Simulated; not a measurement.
Unnamed-code input:

Unnamed-code input:
```yaml
crystal:
  lattice:
    - [4.79201, 0.0, 0.0]
    - [0.0, 4.79201, 0.0]
    - [0.0, 0.0, 4.79201]
  atoms:
    - { symbol: C, position: [0.0, 0.0, 0.0] }
    - { symbol: C, position: [0.5, 0.5, 0.5] }
    - { symbol: C, position: [0.177108, 0.177108, 0.177108] }
    - { symbol: C, position: [0.322892, 0.322892, 0.322892] }
    - { symbol: C, position: [0.177108, 0.822892, 0.822892] }
    - { symbol: C, position: [0.322892, 0.677108, 0.677108] }
    - { symbol: C, position: [0.822892, 0.177108, 0.822892] }
    - { symbol: C, position: [0.677108, 0.322892, 0.677108] }
    - { symbol: C, position: [0.822892, 0.822892, 0.177108] }
    - { symbol: C, position: [0.677108, 0.677108, 0.322892] }
kpoints:
  mp_grid: { grid: [5, 5, 5] }
basis: { xc_grid: 2 }
hamiltonian:
  xc: pbe
  pseudopotentials: { kind: paw }
scf:
  occupations: { method: gaussian, width: 0.05 }
relax:
  f_tol: 0.02
  max_steps: 150
  cell: {}
output: { eigenvalues: true }
```

Output (shortened):

```
Relaxation: its limit of steps is 150 (relax.max_steps)
Pseudopotentials: kind: paw
Pseudopotential: C, paw, valence charge 4
Functional definition: PBE
Crystal: 10 atoms, lattice volume = 110.041 Å³
Basis set: ecut = 420 eV, 2109 PW (Γ), exchange–correlation on 72×72×72 points (8 copies of the dense FFT grid, shifted against one another)
Bands: 30, of which v1, the nominal top of the filled ones, is band 20 counted from 1 (19 counted from 0)
Symmetry: 48 space group operations
Space group: Pn-3m (ITA 224), of the structure as read, at distance tolerance 4.8e-5 Å
k-points: 10 of 125
Initial wavefunctions: pseudopotential atomic-orbital guess
Eigensolver: davidson
Functional: x = pbe(κ = 0.804, μ = 0.2195149727645171), c = pbe(β = 0.06672455060314922)
all-band conjugate gradients solve this SCF's bands
SCF 1 converged in 6 iterations: F = -2497.423842 eV  dr2 = 7.91e-8
relax step   1: F+E_penalty+E_count = -2497.42384230 eV  Δ(F+E_penalty+E_count) = +0.000e0 eV  max|allowed force component| = 4.545e-1 eV/Å  Δτ_max = 0.0000 Å  P = +4.020 GPa  Ω = 110.041 Å³  (6 SCF iters, dr2 threshold 1.00e-7 eV, accepted)
density extrapolation: transplant  |δρ|_rms = 9.483e-2 e/Å³  SAD shift = 8.292e-3 e/Å³
Crystal: 10 atoms, lattice volume = 111.969 Å³
Initial density: handed on by an earlier stage of this run
Initial wavefunctions: those handed on with the density
SCF 2 converged in 6 iterations: F = -2497.466902 eV  dr2 = 5.14e-9
relax step   2: F+E_penalty+E_count = -2497.46690188 eV  Δ(F+E_penalty+E_count) = -4.306e-2 eV  max|allowed force component| = 1.399e-1 eV/Å  Δτ_max = 0.0040 Å  P = +1.392 GPa  Ω = 111.969 Å³  energy of the carried Pulay correction = -5.555e-3 eV  (6 SCF …
density extrapolation: transplant  |δρ|_rms = 9.342e-2 e/Å³  SAD shift = 4.259e-3 e/Å³
Crystal: 10 atoms, lattice volume = 112.997 Å³
Basis set: ecut = 420 eV, 2205 PW (Γ), exchange–correlation on 72×72×72 points (8 copies of the dense FFT grid, shifted against one another)
SCF 3 converged in 6 iterations: F = -2497.470423 eV  dr2 = 1.69e-9
relax step   3: F+E_penalty+E_count = -2497.47042333 eV  Δ(F+E_penalty+E_count) = -3.521e-3 eV  max|allowed force component| = 9.595e-3 eV/Å  Δτ_max = 0.0018 Å  P = +0.028 GPa  Ω = 112.997 Å³  energy of the carried Pulay correction = -8.478e-3 eV  (6 SCF …
Crystal: 10 atoms, lattice volume = 112.997 Å³
Initial wavefunctions: pseudopotential atomic-orbital guess (no wavefunctions were taken with the density)
SCF 4 converged in 8 iterations: F = -2497.479876 eV  dr2 = 4.08e-15
relax step   4: F+E_penalty+E_count = -2497.47987565 eV  Δ(F+E_penalty+E_count) = -9.452e-3 eV  max|allowed force component| = 1.084e-2 eV/Å  Δτ_max = 0.0000 Å  P = +0.162 GPa  Ω = 112.997 Å³  stress off target by 1.62e-1 GPa  SCF on the basis re-selected at …
density extrapolation: transplant  |δρ|_rms = 9.265e-2 e/Å³  SAD shift = 4.814e-4 e/Å³
Crystal: 10 atoms, lattice volume = 113.117 Å³
SCF 5 converged in 6 iterations: F = -2497.479602 eV  dr2 = 4.11e-11
relax step   5: F+E_penalty+E_count = -2497.47960179 eV  Δ(F+E_penalty+E_count) = +2.739e-4 eV  max|allowed force component| = 1.501e-3 eV/Å  Δτ_max = 0.0002 Å  P = +0.000 GPa  Ω = 113.117 Å³  energy of the carried Pulay correction = -3.493e-4 eV  (6 SCF …
Crystal: 10 atoms, lattice volume = 113.117 Å³
SCF 6 converged in 7 iterations: F = -2497.479676 eV  dr2 = 4.32e-16
relax step   6: F+E_penalty+E_count = -2497.47967645 eV  Δ(F+E_penalty+E_count) = -7.466e-5 eV  max|allowed force component| = 1.506e-3 eV/Å  Δτ_max = 0.0000 Å  P = +0.002 GPa  Ω = 113.117 Å³  stress off target by 2.19e-3 GPa  SCF on the basis re-selected at …
SCF converged after 7 iterations
Stability not checked: this state was not tested for a lower state beside it, because too few of the mixer's solves of this state at the end of the SCF gave a …
Free energy (F): -2497.479676 eV
Harris-Foulkes:  -2497.479676 eV  (|F-HF|=4.55e-13)
Internal energy: -2497.479676 eV  (E = F + TS)
E sigma→0 (E₀):  -2497.479676 eV
Fermi energy:    4.535448 eV
--- Per-component energies (eV) ---
  E_band       = -172.985794
  E_kinetic    = 887.859630
  E_local      = -1648.020875  (includes V_loc(G=0)·N_el)
  E_nonlocal   = 276.170228
  E_hartree    = 479.437212
  E_xc         = -469.766793
  E_vxc        = -580.251142  (∫ρ·V_xc dr)
  E_paw        = -993.184715  (= ΣΔE_a)
  E_vpaw       = -67.618136  (= ΣTr[D̂ρ^β])
  E_aug_tail   = 0.000078  (compensation charges beyond the density's cutoff)
  E_ewald      = -1029.974442
  E_smearing   =  0.000000  (= −TS)
  E_closure    =  0.000000  (closes the sum)
  Σ components = -2497.479676   (vs F -2497.479676, Δ=0.00e0)
--- Forces (eV/Å), atoms counted from 1 ---
  atom   1  C      0.00000000     0.00000000     0.00000000
  atom   2  C      0.00000000     0.00000000     0.00000000
  atom   3  C      0.00150595     0.00150595     0.00150595
  atom   4  C     -0.00150595    -0.00150595    -0.00150595
  atom   5  C      0.00150595    -0.00150595    -0.00150595
  atom   6  C     -0.00150595     0.00150595     0.00150595
  atom   7  C     -0.00150595     0.00150595    -0.00150595
  atom   8  C      0.00150595    -0.00150595     0.00150595
  atom   9  C     -0.00150595    -0.00150595     0.00150595
  atom  10  C      0.00150595     0.00150595    -0.00150595
  max |Σ_I F_I| component: 3.66e-17 eV/Å
--- Stress (GPa, compression-positive) ---
        0.002185       0.000000       0.000000
        0.000000       0.002185       0.000000
        0.000000       0.000000       0.002185
  P = ⅓ Tr σ = 0.0022 GPa (0.022 kbar)
  The stress holds the Pulay correction. Without it, at fixed plane waves, as pw.x and ABINIT print it: P = -0.4681 GPa
  The stress includes an estimate of the error left by incomplete SCF convergence (largest component  0.0000 GPa; it does not cover the PAW one-centre terms).
--- Band table (eV; the first three rows and the last of 10) ---
  k-point 0: bands = ["-14.0332", "-12.9553", "-10.2652", "-10.2652", "-10.2652", "-8.2660", "-5.9100", "-5.9100", "-5.9100", "-4.1008", "-4.1008", "-4.1008", "-0.6808", "-0.6808", "1.8875", "1.8875", "1.8875", "1.9306", "1.9306", "1.9306", "6.7354", …
  k-point 1: bands = ["-13.9452", "-13.0793", "-10.2569", "-10.2569", "-10.1145", "-8.5542", "-5.9069", "-5.9069", "-5.6527", "-4.2634", "-4.1462", "-4.1462", "-0.5121", "-0.3763", "1.4955", "1.6842", "1.8288", "1.8288", "1.9929", "1.9929", "6.7138", …
  k-point 2: bands = ["-13.7034", "-13.3761", "-10.2432", "-10.2432", "-9.7073", "-9.1381", "-5.9021", "-5.9021", "-5.1448", "-4.6498", "-4.2181", "-4.2181", "-0.0256", "0.3220", "0.7072", "1.0803", "1.7206", "1.7206", "2.1118", "2.1118", "6.7790", "6.9266", …
  k-point 9: bands = ["-13.6749", "-13.1239", "-10.4375", "-10.4375", "-10.3203", "-8.2208", "-6.1391", "-6.1391", "-5.9099", "-4.2270", "-4.0765", "-4.0765", "0.3935", "0.3935", "0.5803", "1.1749", "1.1749", "2.3182", "2.3182", "2.4160", "7.0880", "7.0880", …
  band table: 30 of 30 bands, residual norms ≤ 1.0e-3 eV
--- Relaxed structure (4 steps of the walk, 4 accepted, 2 SCFs on fresh bases) ---
  F+E_penalty+E_count = -2497.47967645 eV   max|allowed force component| = 1.506e-3 eV/Å   (the final SCF, on the basis selected at the relaxed cell)
to start a new deck from the relaxed geometry:
  cell:  # Å, volume = 113.1169 Å³
    - [4.836255274291969, 0.0, 0.0]
    - [0.0, 4.836255274291969, 0.0]
    - [0.0, 0.0, 4.836255274291969]
  atoms:
    - { symbol: C, position: [0.0, 0.0, 0.0] }
    - { symbol: C, position: [0.5, 0.5, 0.5] }
    - { symbol: C, position: [0.17782837312797267, 0.17782837312797267, 0.17782837312797267] }
    - { symbol: C, position: [0.32217162687202733, 0.32217162687202733, 0.32217162687202733] }
    - { symbol: C, position: [0.17782837312797267, 0.8221716268720272, 0.8221716268720272] }
    - { symbol: C, position: [0.32217162687202733, 0.6778283731279727, 0.6778283731279727] }
    - { symbol: C, position: [0.8221716268720272, 0.17782837312797267, 0.8221716268720272] }
    - { symbol: C, position: [0.6778283731279727, 0.32217162687202733, 0.6778283731279727] }
    - { symbol: C, position: [0.8221716268720272, 0.8221716268720272, 0.17782837312797267] }
    - { symbol: C, position: [0.6778283731279727, 0.6778283731279727, 0.32217162687202733] }
```

Cost: about 30 core-seconds (a rough figure) on shared cores.

The start of the workflow was typed in or built on a structure type; neither database checked (COD, Materials Project) lists it. It is not the phase usual at ambient conditions (space group No. 194, 227). The PBE relaxation kept the symmetry of its start; whether a distortion lowers the energy is not shown.

Potentials: the later of the program's two PAW sets.

The unnamed code is a plane-wave DFT program.
